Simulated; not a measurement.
PbS (rock salt)

```
PbS
1.0
    0.00000     5.90270     5.90270
    2.95135     2.95135     5.90270
    2.95135     2.95135     0.00000
Pb S
2 2
Direct
  0.00000   0.50000   0.50000
  0.50000   0.50000   0.50000
  0.00000   0.00000   0.00000
  0.50000   0.00000   0.00000
```

A phonon eigenvector at X = (0.5, 0.5, 0.0) is frozen into this cell: atom i moves by Q times the vector below, so Q is the largest atomic displacement, in Å. The cell is held. It is one choice among 2 degenerate patterns. (q is in reciprocal vectors of the primitive cell; the cell shown is doubled to hold the pattern.)

| atom | x | y | z |
|---|---|---|---|
| Pb1 | 0.000 | 1.000 | 0.000 |
| Pb2 | 0.000 | -1.000 | 0.000 |
| S3 | 0.000 | -0.426 | 0.000 |
| S4 | 0.000 | 0.426 | 0.000 |

Method: PBEsol (plane waves to 420 eV, PAW, scalar-relativistic). k mesh 10×10×10 (Γ-centred), Fermi-Dirac smearing 0.05 eV. E stands for the smeared free energy. Compression counts positive. PbS was relaxed with its symmetry unable to fall. Spin-orbit coupling is left out, though Pb is heavy. The relaxation of PbS began in P3_121 and ended in this group. The zero of ΔE is the undisplaced structure.

```
Q (Å)   P (GPa)  ΔE (eV/cell)  −dE/dQ from forces (eV/Å)
------  -------  ------------  -------------------------
-0.100     0.05    (withheld)                      0.273
-0.083     0.04    (withheld)                      0.226
-0.067     0.03        0.0060                      0.180
-0.050     0.02        0.0033                      0.134
-0.033     0.01    (withheld)                      0.089
-0.017     0.01        0.0004                      0.044
0.000      0.01        0.0000                      0.000
0.017      0.01        0.0004                     -0.044
0.033      0.01    (withheld)                     -0.089
0.050      0.02        0.0033                     -0.134
0.067      0.03        0.0060                     -0.180
0.083      0.04    (withheld)                     -0.226
0.100      0.05    (withheld)                     -0.273
```

Question: Some entries are withheld; supply them.

Answer: 
- -0.100, ΔE (eV/cell): 0.0135
- -0.083, ΔE (eV/cell): 0.0093
- -0.033, ΔE (eV/cell): 0.0015
- 0.033, ΔE (eV/cell): 0.0015
- 0.083, ΔE (eV/cell): 0.0093
- 0.100, ΔE (eV/cell): 0.0135

(For displaced atoms, the force is minus the slope of the energy, and its curvature is a force constant, which sets phonon frequencies.)
